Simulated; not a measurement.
Task: O (starting from α-O2, C2/m) is relaxed with LDA (plane waves, PAW). What lattice parameters of the conventional cell result?

Result: a = 3.279 Å, b = 3.276 Å, c = 4.042 Å, β = 113.7°.

These are the values of the symmetrised cell. It has collapsed: LDA pulls the molecules far closer together than in real α-O2, into layers with a nearly square arrangement (a ≈ b). The sites and the gap below belong to this collapsed structure, not to the real solid.

Task: Give the free coordinates with the occupied sites.

Result: In one choice of origin and axes:

| atom | site | symmetry | x | y | z |
|---|---|---|---|---|---|
| O | 4i | m | 0.0799 | 0.0000 | 0.1615 |

Task: Is it a metal or does it have a gap at this level?

Result: A gap of 0.36 eV, direct.

The cell was relaxed with LDA under the symmetry of its start, as lowered by the spin order. Magnetic state: antiferromagnetic, chosen from 5 collinear starts compared on coarse meshes (ties went to the first, and starts can fall back to one state), not a proven ground state. Textbook magnetic order: antiferromagnetic. The substance is a gas or liquid at ambient conditions; this is its low-temperature solid. No Hubbard U is applied. In this crystal of weakly bound molecules, the collapse comes from LDA's overbinding between the molecules, not from the lack of a dispersion correction, which would add further attraction.

Potentials: the earlier of the program's two PAW sets. The files were generated under PBE; for other functionals the program regenerates the frozen cores, and for LDA and PBEsol the local potential too.
